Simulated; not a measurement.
## Formation energy of ThOs2 (MoPt2-type structure)

Method: PBEsol, scalar-relativistic; no spin polarisation; PAW, 420 eV, Γ-centred 14×14×14 mesh, 0.05 eV Gaussian smearing. The datasets are the program's generated set soft_2.

The start was a prototype's sites filled with these elements. The Crystallography Open Database lists the compound in space group Fd-3m, so this is a trial structure.

Symmetry: Immm, No. 71, orthorhombic system. The conventional cell has a = 2.964 Å, b = 3.948 Å, c = 9.945 Å, α = 90.00°, β = 90.00°, γ = 90.00°. Around Th (site symmetry mmm) lie 10 Os at 2.90 to 3.22 Å and 2 Th at 2.96 Å. Os (site symmetry mm2) has 6 Os at 2.60 to 2.96 Å and 1 Th at 2.90 Å as nearest neighbours. (Shells end 15 % past the nearest neighbour.)

The elements were computed in their standard states with the same datasets, cutoff and functional (metals past bismuth relaxed, though not below 94.5 % of their measured volumes, the rest of the way estimated from pressure and bulk modulus). Absolute energies hang on the potentials; compare differences alone.

Energy of the relaxed cell (3 atoms, smearing extrapolated to zero): -35557.467 eV. Elements, in eV/atom: Th -13056.138, Os -11251.058.

**Question.** What is the formation energy?

**Answer.** [-35557.467 − (1 × -13056.138 + 2 × -11251.058)] / 3 = 0.26 eV/atom, or 25 kJ per mole of atoms.

The value is for 0 K, without zero-point energy. A positive value means that this structure is unstable even against the elements at this level.

No spin–orbit coupling, a notable omission for heavy elements.

Cost: the PBEsol single point behind this (3 atoms in its input) took 15 s of wall time on 4 threads (processor not recorded). The program was a development build.
